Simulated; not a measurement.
Theory: DFT PBE+D3(BJ), scalar-relativistic, plane waves, PAW. Settings: cutoff 420 eV, Γ-centred meshes spaced at most about 0.3 Å⁻¹ (2π included), Gaussian smearing. No spin polarisation.

All energies are static (0 K, no zero-point motion).

Two relaxed structures of BeBrF:

1.

Space group Pmm2 (No. 25). a = 3.064 Å, b = 3.522 Å, c = 4.602 Å, α = 90.00°, β = 90.00°, γ = 90.00°
```json
{"atom": "Be", "site": "1b", "symmetry": "mm2", "x": "0.0000", "y": "0.5000", "z": "0.1387"}
{"atom": "Br", "site": "1a", "symmetry": "mm2", "x": "0.0000", "y": "0.0000", "z": "0.4278"}
{"atom": "F", "site": "1d", "symmetry": "mm2", "x": "0.5000", "y": "0.5000", "z": "0.9984"}
```

2.

Space group P3m1 (No. 156). a = 3.178 Å, b = 3.178 Å, c = 5.193 Å, α = 90.00°, β = 90.00°, γ = 120.00°
| atom | site | symmetry | x | y | z |
| --- | --- | --- | --- | --- | --- |
| Be | 1a | 3m. | 0.0000 | 0.0000 | 0.8460 |
| Br | 1c | 3m. | 0.6667 | 0.3333 | 0.5798 |
| F | 1b | 3m. | 0.3333 | 0.6667 | 0.0093 |

Question: Which is lower in energy, and by how much?

Answer: Cell 1 is lower, by 0.38 eV/atom. Cell 1 has space group Pmm2 (No. 25), 16.6 Å³/atom and a gap of 2.29 eV on its mesh; cell 2 has space group P3m1 (No. 156), 15.1 Å³/atom and a gap of 2.65 eV. The shortest distance is 1.66 Å (Be–F) in cell 1 and 2.02 Å (Be–F) in cell 2. In cell 1, Be is surrounded by 2 F at 1.66 Å and 2 Br at 2.21 Å; Br is surrounded by 2 Be at 2.21 Å; F has 2 Be at 1.66 Å. In cell 2, Be has 3 F at 2.02 Å and 3 Br at 2.30 Å; Br has 3 Be at 2.30 Å; around F lie 3 Be at 2.02 Å. Origin: cell 1, invented, then shaken at random and relaxed again; cell 2, invented. Shaken at random and relaxed again, cell 2 falls into cell 1, 0.38 eV/atom lower, so it is a saddle point or a shallow minimum.

Kohn–Sham gaps at this level usually fall short of measured ones. Cells without such a test can be saddle points.
